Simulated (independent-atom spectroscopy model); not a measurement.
Calculated for a thin film: kinematic factor at the mean atomic weight, Rutherford cross section in the laboratory frame with L'Ecuyer screening, area = atoms × cross section. Energy loss, isotope splitting and nuclear resonances are left out, resolution is ideal, and atoms about as light as the ion give no peak. Conditions: 2 MeV ⁴He ions, scattering angle 170°.

Question: Every element of the compound shows at least one peak. Which elements are present, and in what ratio?

```
energy (keV)  relative intensity
         147                0.49
         856                53.4
        1330                84.9
        1557               100.0
```

In this model the signal per atom, relative to the largest, is 0.00487 for the peak at 147, 0.0891 for the peak at 856, 0.425 for the peak at 1330, 1.00 for the peak at 1557.

Answer: K₂LiCuF₆. Assignments: 147 Li, 856 F, 1330 K, 1557 Cu. Intensity over signal per atom gives Li 0.49/0.00487 ≈ 100, F 53.4/0.0891 ≈ 600, K 84.9/0.425 ≈ 200, Cu 100.0/1.00 ≈ 100, in the ratio 1 : 6 : 2 : 1.
